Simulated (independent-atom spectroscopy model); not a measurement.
## Electron backscattering and penetration of MgMn₆Sn₆

Material: MgMn₆Sn₆, density 7.664 g/cm³ (from a DFT-relaxed cell). Monte Carlo simulation with 6000 electron tracks, free-atom Dirac elastic cross sections and the Joy-Luo stopping power; no straggling, secondaries or channelling.

Beam tilt 30° from the normal.

| beam (keV) | backscatter coefficient | mean exit energy / beam energy | depth holding 99 % of tracks (nm) | median deposition depth (nm) | radius holding 90 % of exits (nm) |
| --- | --- | --- | --- | --- | --- |
| 3 | 0.38 | 0.72 | 63 | 18 | 33 |
| 30 | 0.41 | 0.74 | 2400 | 670 | 1300 |
| 50 | 0.42 | 0.74 | 5500 | 1600 | 3100 |

Run: 2.8 s of CPU time on 1 thread of Intel(R) Xeon(R) Processor @ 2.60GHz (shared host), peak memory 0.87 GiB.
